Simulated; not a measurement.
## Understanding AcP, relaxed from a CuPt-type start to space group Fm-3m (read at 0.02 Å) from first principles

Method: r²SCAN, scalar-relativistic; no spin polarisation; PAW, 600 eV, Γ-centred 10×10×10 mesh, 0.05 eV Gaussian smearing. The datasets are the program's generated set soft_2.

This is a trial structure made by placing the elements on a prototype's sites, so it needn't be the stable form.

The relaxed structure (symmetry read at 0.01 Å). Symmetry: Fm-3m, No. 225, cubic system. Conventional cell: a = 6.313 Å, b = 6.313 Å, c = 6.313 Å, α = 90.00°, β = 90.00°, γ = 90.00°. Ac (site symmetry m-3m) is surrounded by 6 P at 3.16 Å. P (site symmetry m-3m) has 6 Ac at 3.16 Å as nearest neighbours. (Shells end 15 % past the nearest neighbour.)

Results at this level of theory:

- Volume: 31.45 Å³/atom
- Band gap: 0.39 eV
- Smallest direct gap: 0.51 eV
- Bader charges: Ac 1.89; P -1.89 e
- f electrons (orthogonalised atomic orbitals): Ac 0.43
- Formation energy from the elements (0 K, uncorrected): -1.75 eV/atom
- Bulk modulus (Birch–Murnaghan): 70 GPa
- Pressure derivative B0′: 4.1
- Shear modulus (Hill): 44 GPa
- Young's modulus: 110 GPa
- Poisson's ratio: 0.24
- Elastically stable: yes

Task: Should it be a metal or an insulator?

Result: Formal charges Ac³⁺, P³⁻ balance and leave closed shells on every ion, so a band insulator is expected, and the gap is 0.39 eV.

Bader charges against formal ones: Ac +1.89 (+3), P −1.89 (−3). The cations give up 63 % of the formal charge; Bader charges stay under formal ones because the anions' density reaches into the cations' basins, the more so the higher the formal charge and the softer the anion.

Task: How stiff is it, in energy terms?

Result: B0·V0 = 69.6 GPa × 31.45 Å³ = 13.66 eV/atom sets the scale: near the minimum ΔE ≈ ½ B0 V0 x², with x = V/V0 − 1, and a pressure of 0.7 GPa squeezes the volume by about 1 %. At the ends of the curve: x = −4.0 % predicts 10.9 meV/atom and the run gives 11.7; x = +7.0 % predicts 33.5 meV/atom and the run gives 29.8. Compression costs more and expansion less than the parabola says, since the crystal stiffens as it shrinks; B0′ measures that.

Task: Which Debye temperature follows from the elastic moduli?

Result: K = 70 GPa and G = 44 GPa (Hill). With a density of 6.811 g/cm³ (mean mass 129.0 u, 31.45 Å³/atom), K = 69.6 and G = 44.4 GPa from the unrounded constants, v_l = √((K + 4G/3)/ρ) = 4350 m/s and v_t = √(G/ρ) = 2550 m/s. The mean [(1/v_l³ + 2/v_t³)/3]^(−1/3) is 2830 m/s, and θ_D = (ħ/k_B)(6π²/V)^(1/3) v_m ≈ 270 K, with V the volume an atom.

These numbers lack spin–orbit coupling.

Wall times with 2 atoms in the input, where recorded: r2SCAN fixed-volume relaxation (5 runs), 66 to 73 s each; r2SCAN single point, 1.9 min; r2SCAN elastic-constant run, 5.6 min. They ran on 2 threads (processor not recorded). The times give a sense of scale, and aren't a controlled comparison. The program was a development build.
